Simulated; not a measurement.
YCoSi₂ in space group Cmcm (No. 63; Y on 4c, Co on 4c, Si on 4c, Si on 4c), the unnamed program at the r²SCAN level (PAW), all energies at zero smearing, with the estimated change up to a 700 eV cutoff added, with one set of potentials and settings (totals compare only within such a set). Cell of 8 atoms (2 Y, 2 Co, 4 Si): -20544.879 eV.

```tsv
element	reference phase	E (eV/atom)
Y	P6_3/mmc, 2 atoms in the cell	-3859.7073
Co	Fm-3m, 1 atoms in the cell, spin-polarised	-5131.5584
Si	Fd-3m, 2 atoms in the cell	-639.0667
```

Formation energy per atom, worked out: (-20544.879 − 2×(-3859.7073) − 2×(-5131.5584) − 4×(-639.0667))/8 = -0.760 eV/atom (-73 kJ per mol of atoms), at 0 K, without zero-point energy or fitted corrections.

The first step of the workflow began from a Materials Project structure, measured or hypothetical; the Crystallography Open Database copy checked does not list it. Whether it is the stable phase at ambient conditions was not checked. Symmetry was held in the r²SCAN relaxation; its stability against distortions is not shown here. No spin polarisation was allowed. The references are the lowest solids computed at this level, not always the standard phases.

Potentials: the later of the program's two PAW sets.
